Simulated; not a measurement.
AgI:
```cif
data_Ag2I2
_chemical_formula_sum 'Ag2 I2'
_space_group_name_H-M_alt 'P 1'
_space_group_IT_number 1
_cell_length_a 4.42024
_cell_length_b 4.42024
_cell_length_c 6.40623
_cell_angle_alpha 90.000
_cell_angle_beta 90.000
_cell_angle_gamma 120.000
loop_
_space_group_symop_operation_xyz
  'x, y, z'
loop_
_atom_site_label
_atom_site_type_symbol
_atom_site_fract_x
_atom_site_fract_y
_atom_site_fract_z
_atom_site_occupancy
Ag1 Ag 0.00000 0.00000 0.00000 1
Ag2 Ag 0.00000 0.00000 0.50000 1
I1 I 0.33333 0.66667 0.25000 1
I2 I 0.66667 0.33333 0.75000 1
```

This is the PBEsol-relaxed structure.

Task: All from plane-wave PAW PBEsol, unless another level is named. Give the electronic dielectric constant ε∞ (DFPT).

Result: 8.36 (xx = yy), 8.27 (zz).

Task: What about the Born charges (a third of the trace)?

Result: Ag +1.67, I -1.67 e.

Space group P6_3/mmc (NiAs type). The start of the workflow was typed in or built on a structure type; neither database checked (COD, Materials Project) lists it. It is not the phase usual at ambient conditions (space group No. 186, 216). The cell was relaxed with PBEsol under the symmetry of its start; of distortions, only those at the zone centre were tested. No spin polarisation was allowed. Scalar-relativistic: spin–orbit coupling is off unless named, which matters more the heavier the elements.

Potentials: the later of the program's two PAW sets.
